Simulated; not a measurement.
Pb₂TiO₄:
```xyz
7
Lattice="3.8274 0.0000 0.0000 0.0000 3.8274 0.0000 0.0000 0.0000 34.0000" Properties=species:S:1:pos:R:3 pbc="T T F"
Pb     1.9137     1.9137    15.0568
O      0.0000     0.0000    15.0393
Ti     0.0000     0.0000    17.0000
O      1.9137     0.0000    17.0000
O      0.0000     1.9137    17.0000
Pb     1.9137     1.9137    18.9432
O      0.0000     0.0000    18.9607
```
The layer is periodic in x and y and isolated along z.

Relaxed with r²SCAN+D4. Special points in fractions of this cell's reciprocal vectors: M (0.500, 0.500, 0.000); Γ (0.000, 0.000, 0.000); X (0.000, 0.500, 0.000).

### Question
List the band energies nearest the valence-band maximum at these points for plane-wave PAW r²SCAN+D4 with spin–orbit coupling.

### Answer
In eV from the valence-band maximum; about four levels below and three above (degenerate sets whole), none deeper than 8.9 eV; points with the same levels are listed once.

| k | below | above |
|---|---|---|
| M | -1.17 -1.17 -1.08 -1.08 | 3.26 3.26 3.37 3.37 |
| Γ | -1.43 -1.43 -0.40 -0.40 | 1.84 1.84 1.85 1.85 |
| X | -0.14 -0.14 0.00 0.00 | 1.97 1.97 2.74 2.74 |

Space group P4/mmm (perovskite (001) sheet A2BX4). The layer was typed in or built on a layer type; whether it exists free-standing was not checked. Symmetry was held in the r²SCAN+D4 relaxation; whether a distortion lowers the energy is not shown. The run is not spin-polarised.

Potentials: the later of the program's two PAW sets.
